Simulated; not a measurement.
LaAlO₃ (cubic perovskite), relaxed with HSE06 (plane waves, PAW): a = 3.7759 Å, b = 3.7759 Å, c = 3.7759 Å, α = 90.00°, β = 90.00°, γ = 90.00°.

| Item | Result |
|---|---|
| gap (eV) | 4.88 |
| B₀ by P(V) fit (GPa) | 213 |

The same phase is relaxed and computed with PBEsol in the same code. What are the cell and these values now?

a = 3.772 Å, b = 3.772 Å, c = 3.772 Å, α = 90.00°, β = 90.00°, γ = 90.00°.

* **gap (eV)**: 3.45
* **B₀ by P(V) fit (GPa)**: 207

Not the usual ambient phase: LaAlO3, cubic perovskite. Unstable at this level: LaAlO3, cubic perovskite with PBEsol. All cells were relaxed under the symmetry of their starts (and spin orders); stability against distortions was not tested throughout. Spin–orbit coupling is left out wherever it is not named.

Potentials: the earlier of the program's two PAW sets. The files were generated under PBE; for other functionals the program regenerates the frozen cores, and for LDA and PBEsol the local potential too.

The program is a plane-wave DFT code.
